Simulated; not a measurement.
A starting guess for AlB2W2:

```
CELL_PARAMETERS angstrom
      1.50960    -5.70700     0.00000
      1.50960     5.70700     0.00000
      0.00000     0.00000     2.99020
ATOMIC_POSITIONS crystal
  Al 0.00000 0.00000 0.00000
  W  0.35307 0.64693 0.50000
  W  0.64693 0.35307 0.50000
  B  0.20579 0.79421 0.00000
  B  0.79421 0.20579 0.00000
```

Q: What pressure and largest force component does DFT-r²SCAN with PAW potentials find here?

A: 28.3 GPa and 1.91 eV/Å.

Q: Cell and atoms are relaxed under the start's symmetry. What changes?

A: The volume grows by 7.5 % and the energy changes by -83 meV/atom; space group Cmmm. Structure at the end of this first relaxation, on a coarse k-mesh:
```
CELL_PARAMETERS angstrom
      1.53735    -5.77042     0.00000
      1.53735     5.77042     0.00000
      0.00000     0.00000     3.12133
ATOMIC_POSITIONS crystal
  Al 0.00000 0.00000 0.00000
  W  0.35630 0.64370 0.50000
  W  0.64370 0.35630 0.50000
  B  0.20531 0.79469 0.00000
  B  0.79469 0.20531 0.00000
```

The start of the workflow was typed in or built on a structure type; neither database checked (COD, Materials Project) lists it. Whether it is the stable phase at ambient conditions was not checked. The cell was relaxed with r²SCAN under the symmetry of its start; its stability against distortions is not shown here. No spin polarisation was allowed. Scalar-relativistic: spin–orbit coupling is off unless named, which matters more the heavier the elements.

Potentials: the later of the program's two PAW sets.
